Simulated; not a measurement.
SnC:
```xyz
2
Lattice="3.0565 0.0000 0.0000 0.0000 3.0565 0.0000 0.0000 0.0000 3.0565" Properties=species:S:1:pos:R:3 pbc="T T T"
Sn     0.0000     0.0000     0.0000
C      1.5282     1.5282     1.5282
```

Relaxed with PBEsol. Special points in fractions of this cell's reciprocal vectors: Γ (0.000, 0.000, 0.000); X (0.000, 0.500, 0.000); M (0.500, 0.500, 0.000); R (0.500, 0.500, 0.500).

**Question.** List the band energies nearest the Fermi level at these points for the unnamed program at the PBEsol with spin–orbit coupling level (PAW).

**Answer.** In eV from the Fermi level; about four levels below and three above (degenerate sets whole), none deeper than 8.9 eV; … stands for higher levels left out; points with the same levels are listed once.

| k | below | above |
|---|---|---|
| Γ | -0.88 -0.88 -0.88 -0.88 | 7.16 7.16 7.16 7.16 |
| X | – | 0.82 0.82 0.84 0.84 |
| M | -5.64 -5.64 -5.03 -5.03 | 1.15 1.15 6.16 6.16 |
| R | -0.43 -0.43 -0.43 -0.43 | … |

Space group Pm-3m (CsCl type). A made-up cell: these elements were put on the sites of a structure type; neither database checked (COD, Materials Project) lists it. Its standing as an ambient phase is unchecked. The cell was relaxed with PBEsol under the symmetry of its start. At this level the phase is dynamically unstable (imaginary phonons).

Potentials: the earlier of the program's two PAW sets. The files were generated under PBE; for other functionals the program regenerates the frozen cores, and for LDA and PBEsol the local potential too.
